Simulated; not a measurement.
# AcPd2 (AlB2-type structure)

The computed numbers are results of PBEsol, scalar-relativistic (no spin polarisation) in a plane-wave PAW code at 600 eV, 8×8×8 k-mesh, Gaussian smearing of 0.05 eV. The datasets are the program's generated set soft_2.

```
Ac Pd
1.0
     4.51803    0.00000    0.00000
    -2.25901    3.91273    0.00000
     0.00000    0.00000    3.96199
Ac Pd
1 2
Cartesian
  0.0000 0.0000 0.0000
  0.0000 2.6085 1.9810
  2.2590 1.3042 1.9810
```

The structure was built from a prototype; whether the compound forms in it isn't claimed.

The cell above was scaled in volume, and shape and atoms were relaxed at each volume within its symmetry. Energies are counted from the cell above.

Cell and atoms are those of this level's equilibrium.

```json
{"V (Å³/atom)": "22.413", "ΔE (meV/atom)": "11.04", "P from the stress (GPa)": "3.82"}
{"V (Å³/atom)": "22.879", "ΔE (meV/atom)": "2.76", "P from the stress (GPa)": "1.85"}
{"V (Å³/atom)": "23.346", "ΔE (meV/atom)": "0.00", "P from the stress (GPa)": "0.08"}
{"V (Å³/atom)": "23.813", "ΔE (meV/atom)": "1.91", "P from the stress (GPa)": "-1.45"}
{"V (Å³/atom)": "24.280", "ΔE (meV/atom)": "8.27", "P from the stress (GPa)": "-2.96"}
```

Do the energies and the pressures agree? Compare −ΔE/ΔV between neighbouring points (1 meV/Å³ = 0.1602 GPa) with the mean of their pressures.

| interval (Å³/atom) | −ΔE/ΔV (GPa) | mean P (GPa) |
| --- | --- | --- |
| 22.41 to 22.88 | 2.8 | 2.8 |
| 22.88 to 23.35 | 0.9 | 1.0 |
| 23.35 to 23.81 | -0.7 | -0.7 |
| 23.81 to 24.28 | -2.2 | -2.2 |
They differ by 0.03 GPa at most.

What do the two routes give for V0, B0 and B0′?

A third-order Birch–Murnaghan fit of the energies: V0 = 23.38 Å³/atom, B0 = 82 GPa, B0′ = 4.6. A polynomial of P in ln V, with B = −dP/d ln V at P = 0: V0 = 23.38 Å³/atom, B0 = 81 GPa, B0′ = 3.8. B0′ isn't converged to its last digit.

B0·V0 = 82.3 GPa × 23.38 Å³ = 12.00 eV/atom sets the scale: near the minimum ΔE ≈ ½ B0 V0 x², with x = V/V0 − 1, and a pressure of 0.8 GPa squeezes the volume by about 1 %. At the ends of the curve: x = −4.1 % predicts 10.2 meV/atom and the run gives 11.0; x = +3.9 % predicts 8.9 meV/atom and the run gives 8.3. Compression costs more and expansion less than the parabola says, since the crystal stiffens as it shrinks; B0′ measures that.

For elements this heavy, spin–orbit coupling would shift levels and gaps; it isn't included here. The run is a metal.

Wall-clock times with 3 atoms in the input, where recorded: PBEsol fixed-volume relaxation (4 runs), 7.1 to 10 s each; PBEsol single point, 9.4 s. They ran on 4 threads (processor not recorded). This isn't a like-for-like benchmark. The program was a development build.
